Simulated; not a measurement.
GaP:
```
CELL_PARAMETERS angstrom
      3.56498     0.00000     0.00000
     -1.78249     3.08736     0.00000
      0.00000     0.00000     6.05053
ATOMIC_POSITIONS crystal
  Ga 0.00000 0.00000 0.00000
  Ga 0.00000 0.00000 0.50000
  P  0.33333 0.66667 0.25000
  P  0.66667 0.33333 0.75000
```

Relaxed with PBEsol. Special points in fractions of this cell's reciprocal vectors: Γ (0.000, 0.000, 0.000); M (0.500, 0.000, 0.000); K (0.333, 0.333, 0.000); A (0.000, 0.000, 0.500); L (0.500, 0.000, 0.500); H (0.333, 0.333, 0.500).

Task: List the band energies nearest the Fermi level at these points for PBEsol (plane waves, PAW).

Result: In eV from the Fermi level; about four levels below and three above (degenerate sets whole), none deeper than 8.9 eV; points with the same levels are listed once.

| k | below | above |
|---|---|---|
| Γ | -8.19 -0.28 -0.15 -0.15 | 0.38 0.38 1.24 |
| M | -5.42 -4.55 -4.48 -2.61 | 0.19 1.48 1.60 |
| K | -3.51 -3.51 -3.38 -3.26 -3.26 | 5.77 6.23 6.23 |
| A | -4.72 -4.72 | 0.19 0.19 0.19 0.19 |
| L | -1.64 -1.64 -0.12 -0.12 | 3.33 3.33 6.45 6.45 |
| H | -5.12 -5.12 -0.34 -0.34 | 1.04 1.04 2.56 2.56 |

Space group P6_3/mmc (NiAs type). A made-up cell: these elements were put on the sites of a structure type; neither database checked (COD, Materials Project) lists it. It is not the phase usual at ambient conditions (space group No. 216). Symmetry was held in the PBEsol relaxation; whether a distortion lowers the energy is not shown. Spin–orbit coupling is left out wherever it is not named.

Potentials: the earlier of the program's two PAW sets. The files were generated under PBE; for other functionals the program regenerates the frozen cores, and for LDA and PBEsol the local potential too.
